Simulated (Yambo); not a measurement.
**Optical response of RbNO₃**

```xyz
10
Lattice="5.3101 0.0000 0.0000 0.0000 5.7714 0.0000 0.0000 0.0000 4.8902" Properties=species:S:1:pos:R:3 pbc="T T T"
N      0.0000     0.0000     0.0475
N      2.6551     2.8857     4.8427
O      0.0000     1.0922     4.3089
O      0.0000     4.6792     4.3089
O      2.6551     1.7935     0.5813
O      2.6551     3.9779     0.5813
O      2.6551     2.8857     3.5782
O      0.0000     0.0000     1.3120
Rb     2.6551     0.0000     2.9282
Rb     0.0000     2.8857     1.9620
```

Yambo, RPA with local fields on LDA bands shifted by a G0W0 scissor of 3.97 eV; 4×4×4 mesh, 119 bands, 3 Ry local-field block, 0.2 eV broadening; field along x.

```json
[
 {"E (eV)": "0.0", "Im ε": "0.00", "Re ε": "1.81", "Im ε, independent particles": "0.00"},
 {"E (eV)": "0.4", "Im ε": "0.00", "Re ε": "1.81", "Im ε, independent particles": "0.00"},
 {"E (eV)": "0.8", "Im ε": "0.00", "Re ε": "1.81", "Im ε, independent particles": "0.00"},
 {"E (eV)": "1.1", "Im ε": "0.00", "Re ε": "1.81", "Im ε, independent particles": "0.00"},
 {"E (eV)": "1.5", "Im ε": "0.00", "Re ε": "1.81", "Im ε, independent particles": "0.00"},
 {"E (eV)": "1.9", "Im ε": "0.00", "Re ε": "1.82", "Im ε, independent particles": "0.00"},
 {"E (eV)": "2.2", "Im ε": "0.00", "Re ε": "1.82", "Im ε, independent particles": "0.00"},
 {"E (eV)": "2.6", "Im ε": "0.00", "Re ε": "1.82", "Im ε, independent particles": "0.00"},
 {"E (eV)": "3.0", "Im ε": "0.00", "Re ε": "1.83", "Im ε, independent particles": "0.00"},
 {"E (eV)": "3.4", "Im ε": "0.00", "Re ε": "1.83", "Im ε, independent particles": "0.00"},
 {"E (eV)": "3.8", "Im ε": "0.00", "Re ε": "1.84", "Im ε, independent particles": "0.01"},
 {"E (eV)": "4.1", "Im ε": "0.00", "Re ε": "1.85", "Im ε, independent particles": "0.01"},
 {"E (eV)": "4.5", "Im ε": "0.01", "Re ε": "1.86", "Im ε, independent particles": "0.01"},
 {"E (eV)": "4.9", "Im ε": "0.01", "Re ε": "1.87", "Im ε, independent particles": "0.01"},
 {"E (eV)": "5.2", "Im ε": "0.01", "Re ε": "1.88", "Im ε, independent particles": "0.01"},
 {"E (eV)": "5.6", "Im ε": "0.01", "Re ε": "1.89", "Im ε, independent particles": "0.01"},
 {"E (eV)": "6.0", "Im ε": "0.01", "Re ε": "1.91", "Im ε, independent particles": "0.01"},
 {"E (eV)": "6.4", "Im ε": "0.01", "Re ε": "1.93", "Im ε, independent particles": "0.01"},
 {"E (eV)": "6.8", "Im ε": "0.01", "Re ε": "1.95", "Im ε, independent particles": "0.02"},
 {"E (eV)": "7.1", "Im ε": "0.02", "Re ε": "1.98", "Im ε, independent particles": "0.02"},
 {"E (eV)": "7.5", "Im ε": "0.05", "Re ε": "2.01", "Im ε, independent particles": "0.05"},
 {"E (eV)": "7.9", "Im ε": "0.04", "Re ε": "2.01", "Im ε, independent particles": "0.05"},
 {"E (eV)": "8.2", "Im ε": "0.05", "Re ε": "2.07", "Im ε, independent particles": "0.05"},
 {"E (eV)": "8.6", "Im ε": "0.12", "Re ε": "2.14", "Im ε, independent particles": "0.13"},
 {"E (eV)": "9.0", "Im ε": "0.22", "Re ε": "2.11", "Im ε, independent particles": "0.24"},
 {"E (eV)": "9.4", "Im ε": "0.27", "Re ε": "2.03", "Im ε, independent particles": "0.29"},
 {"E (eV)": "9.8", "Im ε": "0.19", "Re ε": "1.91", "Im ε, independent particles": "0.21"},
 {"E (eV)": "10.1", "Im ε": "0.07", "Re ε": "2.00", "Im ε, independent particles": "0.08"},
 {"E (eV)": "10.5", "Im ε": "0.05", "Re ε": "2.09", "Im ε, independent particles": "0.06"},
 {"E (eV)": "10.9", "Im ε": "0.06", "Re ε": "2.18", "Im ε, independent particles": "0.06"},
 {"E (eV)": "11.2", "Im ε": "0.09", "Re ε": "2.29", "Im ε, independent particles": "0.09"},
 {"E (eV)": "11.6", "Im ε": "0.15", "Re ε": "2.38", "Im ε, independent particles": "0.16"},
 {"E (eV)": "12.0", "Im ε": "0.22", "Re ε": "2.44", "Im ε, independent particles": "0.24"},
 {"E (eV)": "12.4", "Im ε": "0.31", "Re ε": "2.56", "Im ε, independent particles": "0.33"},
 {"E (eV)": "12.8", "Im ε": "0.52", "Re ε": "2.74", "Im ε, independent particles": "0.54"},
 {"E (eV)": "13.1", "Im ε": "0.81", "Re ε": "2.63", "Im ε, independent particles": "0.83"},
 {"E (eV)": "13.5", "Im ε": "0.98", "Re ε": "2.42", "Im ε, independent particles": "1.02"},
 {"E (eV)": "13.9", "Im ε": "1.08", "Re ε": "2.31", "Im ε, independent particles": "1.15"},
 {"E (eV)": "14.2", "Im ε": "0.90", "Re ε": "2.07", "Im ε, independent particles": "0.99"},
 {"E (eV)": "14.6", "Im ε": "0.91", "Re ε": "2.25", "Im ε, independent particles": "1.10"},
 {"E (eV)": "15.0", "Im ε": "1.20", "Re ε": "2.12", "Im ε, independent particles": "1.58"},
 {"E (eV)": "15.4", "Im ε": "0.92", "Re ε": "1.96", "Im ε, independent particles": "1.51"},
 {"E (eV)": "15.8", "Im ε": "1.04", "Re ε": "2.09", "Im ε, independent particles": "1.88"},
 {"E (eV)": "16.1", "Im ε": "1.04", "Re ε": "1.89", "Im ε, independent particles": "1.68"},
 {"E (eV)": "16.5", "Im ε": "1.06", "Re ε": "1.91", "Im ε, independent particles": "2.04"},
 {"E (eV)": "16.9", "Im ε": "0.88", "Re ε": "1.86", "Im ε, independent particles": "2.02"},
 {"E (eV)": "17.2", "Im ε": "0.99", "Re ε": "2.13", "Im ε, independent particles": "1.44"},
 {"E (eV)": "17.6", "Im ε": "1.24", "Re ε": "1.92", "Im ε, independent particles": "1.21"},
 {"E (eV)": "18.0", "Im ε": "1.08", "Re ε": "1.88", "Im ε, independent particles": "1.23"},
 {"E (eV)": "18.4", "Im ε": "1.06", "Re ε": "1.96", "Im ε, independent particles": "1.34"},
 {"E (eV)": "18.8", "Im ε": "1.23", "Re ε": "2.05", "Im ε, independent particles": "1.76"},
 {"E (eV)": "19.1", "Im ε": "1.41", "Re ε": "1.93", "Im ε, independent particles": "1.96"},
 {"E (eV)": "19.5", "Im ε": "1.54", "Re ε": "1.79", "Im ε, independent particles": "2.03"},
 {"E (eV)": "19.9", "Im ε": "1.50", "Re ε": "1.74", "Im ε, independent particles": "2.61"}
]
```

Peak heights and small wiggles depend on the k mesh. Convergence of the RPA response with its 4×4×4 mesh was not tested. The scissor comes from a G0W0 run whose convergence isn't established. No excitonic effects at this level.

Geometry of the Materials Project entry, not relaxed at this level.

The structure is a Materials Project entry; no match was found in the copy of COD used, and its stability was not checked.
